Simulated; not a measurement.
A: hypothetical Co (simple cubic), a = b = c = 2.2937 Å, α = β = γ = 90.00°
B: SnSe (rock salt), a = b = c = 5.9497 Å, α = β = γ = 90.00°
C: W (space group Pm-3n), a = b = c = 5.033 Å, α = β = γ = 90.00°

Scan: energy against volume (even scaling of the relaxed cell, symmetry kept). All come from one method, each on a k mesh of its own. All were relaxed with their symmetry unable to fall. Co was placed on the given prototype; in this space group it isn't among the measured cells at hand, so it is a hypothetical phase, unless it forms under other conditions; the measured ambient cells at hand have space group No. 194 or 225. Relaxed Co ends ferromagnetic. Spin-orbit coupling is left out. The relaxation of SnSe began in P3_121 and ended in this group. This is one of several known forms of SnSe; the measured ambient cells at hand have space group No. 62. This is one of several known forms of W; the measured ambient cells at hand have space group No. 229. W is run without spin polarisation. Other magnetic orders were not checked, so this need not be the ground state. (This holds for the magnetic or f-shell members.) Where atoms approach within three quarters of the sum of covalent radii the PAW spheres overlap much, and the results are unchecked.

**Question.** Rank these by bulk modulus (fitted) (lowest first), as PBEsol (plane waves to 420 eV, PAW, scalar-relativistic) gives it.

**Answer.** B (55.7 GPa), A (153 GPa), C (316 GPa)

(Under strain, the slope of the energy per volume gives the stress and its curvature an elastic modulus.)
